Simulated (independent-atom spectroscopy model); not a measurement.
# X-ray reflectivity of Cr / C / PbS / CaF₂ / SiC

Model calculation of the specular X-ray reflectivity by Parratt recursion with Névot-Croce roughness and Henke factors; no beam divergence or background; θ is the grazing angle of incidence, not 2θ. Photon energy 8047.8 eV; layers from the top.

| layer | density (g/cm³) | thickness (nm) | roughness of its top (nm) |
| --- | --- | --- | --- |
| Cr | 6.41 | 13.5 | 0.29 |
| C | 2.05 | 2.58 | 0.5 |
| PbS | 7.11 | 32.8 | 0.64 |
| CaF₂ | 2.78 | 2.06 | 0.69 |
| SiC | 3.21 | substrate | 0.48 |

(θ (°), log₁₀ R): (0.070, -0.02), (0.090, -0.02), (0.110, -0.03), (0.130, -0.04), (0.150, -0.04), (0.170, -0.05), (0.190, -0.06), (0.210, -0.07), (0.230, -0.08), (0.250, -0.09), (0.270, -0.11), (0.290, -0.14), (0.310, -0.18), (0.330, -0.31), (0.350, -0.52), (0.370, -0.50), (0.390, -0.57), (0.410, -0.63), (0.430, -0.88), (0.450, -1.16), (0.470, -1.37), (0.490, -2.09), (0.510, -2.61), (0.530, -1.90), (0.550, -1.87), (0.570, -1.66), (0.590, -1.42), (0.610, -1.41), (0.630, -1.59), (0.650, -1.76), (0.670, -1.77), (0.690, -1.87), (0.710, -2.27), (0.730, -3.33), (0.750, -3.61), (0.770, -3.45), (0.790, -3.12), (0.810, -2.43), (0.830, -2.16), (0.850, -2.15), (0.870, -2.29), (0.890, -2.33), (0.910, -2.24), (0.930, -2.27), (0.950, -2.51), (0.970, -2.98), (0.990, -3.33), (1.010, -3.39), (1.030, -4.01), (1.050, -4.12)

The reflectivity stays below one half from 0.33° on. Away from its ends the grid shows 3 minima deeper than 0.02 in log₁₀ R, and log₁₀ R is -4.1 at 1.05°.
